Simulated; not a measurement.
Consider the following.

Interlayer sliding in a free bilayer taken from bulk CdI2 (CdI2 type): the upper half of the atoms below is shifted in the plane.

```
CELL_PARAMETERS angstrom
      4.24201     0.00000     0.00000
      2.12100     3.67369     0.00000
      0.00000     0.00000    25.28522
ATOMIC_POSITIONS crystal
  I  0.66667 0.66667 0.29568
  Cd 0.00000 0.00000 0.36449
  I  0.33333 0.33333 0.43304
  I  0.66667 0.66667 0.56696
  Cd 0.00000 0.00000 0.63551
  I  0.33333 0.33333 0.70432
```

In-plane vectors a = (4.242, 0.000) Å, b = (2.121, 3.674) Å, area 15.58 Å². The shift is s times the vector a (length 4.242 Å), so s = 1 restores the start. Atoms relax along the normal only. γ = [E(shift) − E(0)] / area.

The numbers are results of PBE-D3(BJ) (plane waves to 420 eV, PAW, scalar-relativistic), not measurements. k mesh 9×9×1 (Γ-centred), Fermi-Dirac smearing 0.05 eV. E is the zero-smearing estimate. CdI2 was relaxed with its symmetry unable to fall. Spin-orbit coupling is left out, though I is heavy. γ is measured from zero shift.

The scan covers s from 0.000 to 0.917 in 12 points.

At which s is γ highest?

s = 0.500.

Does γ have a local minimum between the ends of the line, and at which s?

No computed point is one.

What is the highest γ among twelve even steps of s?

53.6 mJ/m².

By how much does the gap between the layers widen from the lowest to the highest stacking on this line?

0.4 Å.

Which atoms are eclipsed at s = 0.500?

No atom directly above another.

(The slope of γ gives the shear force per area between the displaced halves; near zero shift its curvature is an elastic stiffness.)
